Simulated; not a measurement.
# SrN2O6, relaxation

Input:

```yaml
crystal:
  lattice:
    - [2.461213, 4.262946, 0.0]
    - [-2.461213, 4.262946, 0.0]
    - [0.0, 0.0, 4.744208]
  atoms:
    - { symbol: Sr, position: [0.0, 0.0, 0.0] }
    - { symbol: "N", position: [0.33333, 0.33334, 0.5] }
    - { symbol: "N", position: [0.66667, 0.66666, 0.5] }
    - { symbol: O, position: [0.6278, 0.3722, 0.2764] }
    - { symbol: O, position: [0.0, 0.6278, 0.2764] }
    - { symbol: O, position: [0.3722, 0.0, 0.2764] }
    - { symbol: O, position: [0.0, 0.3722, 0.7236] }
    - { symbol: O, position: [0.3722, 0.6278, 0.7236] }
    - { symbol: O, position: [0.6278, 0.0, 0.7236] }
  symmetry: { tolerance: 0.0003 }
kpoints:
  mp_grid: { grid: [6, 6, 5], shift: [0, 0, 0] }
magnetization:
  spin_polarized: false
scf:
  occupations: { method: gaussian, width: 0.1585 }
  lower_state_search: "off"
hamiltonian:
  pseudopotentials: { kind: paw }
  xc: r2scan
basis:
  ecutwfc: 500
  fft_grid_basis: typed
relax:
  max_steps: 40
  f_tol: 0.03
output:
  forces: true
  stress: true
  eigenvalues: true
  bader: true
  populations: true
  elf: true
  write_potential: true
  volumetric_format: npy
  dos:
    e_range: [-12, 8]
    de: 0.05
    projected: { site_lists: { "N": ["N"], O: [O], Sr: [Sr] } }
  write_density: true
checkpoint:
  read: saved_state
```

Run with:

```bash
dft run input.yaml --threads 2 --pin off --max-ram 2560MiB --backend cpu --events-out ev --progress --plain --runs-dir out
```

Origin of the cell: a known structure type with other elements, at an estimated volume, so it need not be a known compound.

The saved state is a converged single point of the same cell.

Steps:

```csv
step,ΔF (meV/atom),max force component (eV/Å),SCF iterations,step was
1,0.0,2.659,5,accepted
2,-238.1,0.263,6,accepted
3,-241.3,0.056,5,accepted
4,-241.6,0.005,6,accepted
```

Step 1, with forces in eV/Å:

```xyz
9
Lattice="2.461 4.263 0.000 -2.461 4.263 0.000 0.000 0.000 4.744" Properties=species:S:1:pos:R:3:forces:R:3 pbc="T T T" step=1
Sr    0.000    0.000    0.000    0.000    0.000    0.000
N     0.000    2.842    2.372    0.000    0.000    0.000
N     0.000    5.684    2.372    0.000    0.000    0.000
O     0.629    4.263    1.311   -2.640    0.000    2.659
O    -1.545    2.676    1.311    1.320   -2.286    2.659
O     0.916    1.587    1.311    1.320    2.286    2.659
O    -0.916    1.587    3.433   -1.320    2.286   -2.659
O    -0.629    4.263    3.433    2.640    0.000   -2.659
O     1.545    2.676    3.433   -1.320   -2.286   -2.659
```

Step 2, with forces in eV/Å:

```xyz
9
Lattice="2.461 4.263 0.000 -2.461 4.263 0.000 0.000 0.000 4.744" Properties=species:S:1:pos:R:3:forces:R:3 pbc="T T T" step=2
Sr    0.000    0.000    0.000    0.000    0.000    0.000
N     0.000    2.842    2.372    0.000    0.000    0.000
N     0.000    5.684    2.372    0.000    0.000    0.000
O     0.460    4.263    1.399   -0.088    0.000   -0.263
O    -1.461    2.530    1.399    0.044   -0.076   -0.263
O     1.000    1.733    1.399    0.044    0.076   -0.263
O    -1.000    1.733    3.345   -0.044    0.076    0.263
O    -0.460    4.263    3.345    0.088    0.000    0.263
O     1.461    2.530    3.345   -0.044   -0.076    0.263
```

Step 3, with forces in eV/Å:

```xyz
9
Lattice="2.461 4.263 0.000 -2.461 4.263 0.000 0.000 0.000 4.744" Properties=species:S:1:pos:R:3:forces:R:3 pbc="T T T" step=3
Sr    0.000    0.000    0.000    0.000    0.000    0.000
N     0.000    2.842    2.372    0.000    0.000    0.000
N     0.000    5.684    2.372    0.000    0.000    0.000
O     0.436    4.263    1.377   -0.056    0.000   -0.018
O    -1.449    2.509    1.377    0.028   -0.049   -0.018
O     1.013    1.754    1.377    0.028    0.049   -0.018
O    -1.013    1.754    3.367   -0.028    0.049    0.018
O    -0.436    4.263    3.367    0.056    0.000    0.018
O     1.449    2.509    3.367   -0.028   -0.049    0.018
```

Step 4, with forces in eV/Å:

```xyz
9
Lattice="2.461 4.263 0.000 -2.461 4.263 0.000 0.000 0.000 4.744" Properties=species:S:1:pos:R:3:forces:R:3 pbc="T T T" step=4
Sr    0.000    0.000    0.000    0.000    0.000    0.000
N     0.000    2.842    2.372    0.000    0.000    0.000
N     0.000    5.684    2.372    0.000    0.000    0.000
O     0.425    4.263    1.372   -0.004    0.000    0.005
O    -1.443    2.499    1.372    0.002   -0.003    0.005
O     1.018    1.764    1.372    0.002    0.003    0.005
O    -1.018    1.764    3.372   -0.002    0.003   -0.005
O    -0.425    4.263    3.372    0.004    0.000   -0.005
O     1.443    2.499    3.372   -0.002   -0.003   -0.005
```

```yaml
Free_energy_lowered_by: 241.6 meV/atom
Final_pressure: -10.96 GPa
Relaxation_steps_listed: 4
```

Caveats: no spin, though holes on the anions or broken bonds may carry moments; the SCF threshold is looser than advised for a stress; the relaxation held the start's symmetry, so the end may be a saddle point; wide smearing.

Time: 71 s of wall time on 2 CPU thread(s) of a shared host, from a saved density.
